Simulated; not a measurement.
SiC$_{4}$ in space group Pn-3m (No. 224; Si on 2a, C on 8e) at seven volumes, PBE (plane waves, PAW), atoms relaxed at each in a fixed cubic cell. One row is withheld.

```tsv
V (Å³/atom)	P (GPa)
16.276	11.44
16.812	7.03
17.349	?
17.886	-0.01
18.422	-2.82
18.959	-5.22
19.495	-7.28
```

Question: Fit the shown pressures and predict the withheld one.

Answer: Third-order Birch–Murnaghan: P = (3/2)B₀(x^(7/2) − x^(5/2))[1 + (3/4)(B′ − 4)(x − 1)] with x = (V₀/V)^(2/3). Least squares on the six rows gives V₀ = 17.883 Å³/atom, B₀ = 100.5 GPa, B′ = 4.04. At V = 17.349, x = 1.0204 and P = 3.24 GPa. The run itself gave 3.24 GPa.

The start of the workflow was typed in or built on a structure type; neither database checked (COD, Materials Project) lists it. Its standing as an ambient phase is unchecked. The cell was relaxed with PBE under the symmetry of its start; whether a distortion lowers the energy is not shown. Its formation energy is positive at this level, so the cell may be metastable or incomplete.

Potentials: the earlier of the program's two PAW sets.
